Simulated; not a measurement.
Here is the system:

BeS:
```cif
data_Be3S3
_chemical_formula_sum 'Be3 S3'
_space_group_name_H-M_alt 'P6422'
_space_group_IT_number 181
_space_group_name_Hall 'P 64 2 (0 0 2)'
_cell_length_a 3.44991
_cell_length_b 3.44991
_cell_length_c 7.83182
_cell_angle_alpha 90.000
_cell_angle_beta 90.000
_cell_angle_gamma 120.000
loop_
_atom_site_label
_atom_site_type_symbol
_atom_site_symmetry_multiplicity
_atom_site_Wyckoff_symbol
_atom_site_fract_x
_atom_site_fract_y
_atom_site_fract_z
_atom_site_occupancy
Be1 Be 3 c 0.50000 0.00000 0.00000 1
S1 S 3 d 0.50000 0.00000 0.50000 1
```

This is the r²SCAN-relaxed structure.

All from r²SCAN in a plane-wave PAW code, unless another level is named. Predict the Bader charges.

Be +1.68, S -1.68 e.

Space group P6_422. The start of the workflow was typed in or built on a structure type; neither database checked (COD, Materials Project) lists it. COD files the formula under space group No. 216, so this cell is another polymorph or a model. Whether it is the stable phase at ambient conditions was not checked. The cell was relaxed with r²SCAN under the symmetry of its start; its stability against distortions is not shown here.

Potentials: the earlier of the program's two PAW sets. The files were generated under PBE; for other functionals the program regenerates the frozen cores, and for LDA and PBEsol the local potential too.
